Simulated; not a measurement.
CsICl$_{2}$:
```xyz
4
Lattice="3.1751 1.8332 4.1539 -3.1751 1.8332 4.1539 0.0000 -3.6663 4.1539" Properties=species:S:1:pos:R:3 pbc="T T T"
Cs     0.0000     0.0000     0.0000
I      0.0000     0.0000     6.2309
Cl     0.0000     0.0000     8.7910
Cl     0.0000     0.0000     3.6708
```

Relaxed with r²SCAN. Special points in fractions of this cell's reciprocal vectors: Γ (0.000, 0.000, 0.000); T (0.500, 0.500, 0.500); H2 (0.703, 0.297, 0.500); H0 (0.500, -0.297, 0.297); L (0.500, 0.000, 0.000); S0 (0.398, -0.398, 0.000); S2 (0.602, 0.000, 0.398); F (0.500, 0.000, 0.500).

Question: List the band energies nearest the valence-band maximum at these points for r²SCAN with spin–orbit coupling (plane waves, PAW).

Answer: In eV from the valence-band maximum; about four levels below and three above (degenerate sets whole), none deeper than 8.9 eV; points with the same levels are listed once.

```json
[
 {"k": "Γ", "below": "-1.19 -1.19 -0.80 -0.80", "above": "2.89 2.89 5.45 5.45"},
 {"k": "T", "below": "-0.52 -0.52 0.00 0.00", "above": "2.60 2.60 7.04 7.04"},
 {"k": "H2", "below": "-0.67 -0.67 -0.13 -0.13", "above": "2.59 2.59 6.53 6.53"},
 {"k": "L", "below": "-1.32 -1.32 -0.32 -0.32", "above": "2.58 2.58 7.17 7.17"},
 {"k": "S0", "below": "-0.94 -0.94 -0.15 -0.15", "above": "2.71 2.71 6.15 6.15"},
 {"k": "F", "below": "-0.91 -0.91 -0.07 -0.07", "above": "2.70 2.70 5.88 5.88"}
]
```

Space group R-3m. The workflow started from a Materials Project entry (that database holds measured and hypothetical structures alike); the Crystallography Open Database files this formula in space group No. 166, but the cells were not matched. Whether it is the stable phase at ambient conditions was not checked. Symmetry was held in the r²SCAN relaxation; whether a distortion lowers the energy is not shown.

Potentials: the later of the program's two PAW sets.
